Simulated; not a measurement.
AlC2N:
```cif
data_C2AlN
_chemical_formula_sum 'Al1 N1 C2'
_space_group_name_H-M_alt 'P 1'
_space_group_IT_number 1
_cell_length_a 5.07424
_cell_length_b 5.07424
_cell_length_c 5.07424
_cell_angle_alpha 33.651
_cell_angle_beta 33.651
_cell_angle_gamma 33.651
loop_
_space_group_symop_operation_xyz
  'x, y, z'
loop_
_atom_site_label
_atom_site_type_symbol
_atom_site_fract_x
_atom_site_fract_y
_atom_site_fract_z
_atom_site_occupancy
Al1 Al 0.00161 0.00161 0.00161 1
N1 N 0.86885 0.86885 0.86885 1
C1 C 0.48702 0.48702 0.48702 1
C2 C 0.39249 0.39249 0.39249 1
```

Relaxed with PBEsol.

### Question
Decompose the optical modes at the zone centre into irreducible representations, and say which are infrared and Raman allowed.

### Answer
Point group 3m: Γ_opt = 3A1 + 3E. Infrared: A1, E. Raman: A1, E.

### Question
Assign frequencies (DFPT, DFT-PBEsol with PAW potentials).

### Answer
E 596i, E 324, A1 628, E 774, A1 853, A1 1417 cm⁻¹.

Space group R3m. The start of the workflow was typed in or built on a structure type; neither database checked (COD, Materials Project) lists it. Its standing as an ambient phase is unchecked. The cell was relaxed with PBEsol under the symmetry of its start. At this level the phase is dynamically unstable (imaginary phonons). Its formation energy is positive at this level, so the cell may be metastable or incomplete. As this level gives no gap, phonon frequencies hold no LO–TO term and depend on the k-mesh and smearing (Fermi–Dirac, 0.1 eV here).

Potentials: the earlier of the program's two PAW sets. The files were generated under PBE; for other functionals the program regenerates the frozen cores, and for LDA and PBEsol the local potential too.
